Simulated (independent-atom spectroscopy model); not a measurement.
X-ray reflectivity of TiN / SrTiO₃ / Si

Simulated: specular X-ray reflectivity by Parratt recursion with Névot-Croce roughness and Henke factors; no beam divergence or background; θ is the grazing angle of incidence, not 2θ. Photon energy 10000 eV; layers from the top.

```
 layer  density (g/cm³)  thickness (nm)  roughness of its top (nm)
   TiN             4.98              33                       0.12
SrTiO₃             4.99            40.1                       0.57
    Si             2.33       substrate                       0.57
```

```
θ (°)  log₁₀ R
 0.06    -0.01
 0.07    -0.01
 0.08    -0.01
 0.09    -0.01
  0.1    -0.02
 0.11    -0.02
 0.12    -0.02
 0.13    -0.02
 0.14    -0.03
 0.15    -0.03
 0.16    -0.03
 0.17    -0.03
 0.18    -0.04
 0.19    -0.04
  0.2    -0.05
 0.21    -0.06
 0.22    -0.07
 0.23    -0.08
 0.24    -0.11
 0.25    -0.19
 0.26    -0.34
 0.27    -0.73
 0.28    -0.70
 0.29    -1.10
  0.3    -0.88
 0.31    -1.07
 0.32    -1.44
 0.33    -1.17
 0.34    -1.35
 0.35    -1.76
 0.36    -1.42
 0.37    -1.39
 0.38    -1.78
 0.39    -1.88
  0.4    -1.60
 0.41    -1.72
 0.42    -2.20
 0.43    -2.03
 0.44    -1.77
 0.45    -1.89
 0.46    -2.32
 0.47    -2.21
 0.48    -1.96
 0.49    -2.07
  0.5    -2.51
 0.51    -2.50
 0.52    -2.16
 0.53    -2.17
 0.54    -2.51
 0.55    -2.69
 0.56    -2.36
 0.57    -2.27
 0.58    -2.52
 0.59    -2.95
  0.6    -2.67
 0.61    -2.44
 0.62    -2.54
 0.63    -2.92
 0.64    -2.92
 0.65    -2.60
```

The reflectivity stays below one half from 0.26° on. Away from its ends the grid shows 11 minima deeper than 0.02 in log₁₀ R, and log₁₀ R is -2.6 at 0.65°.
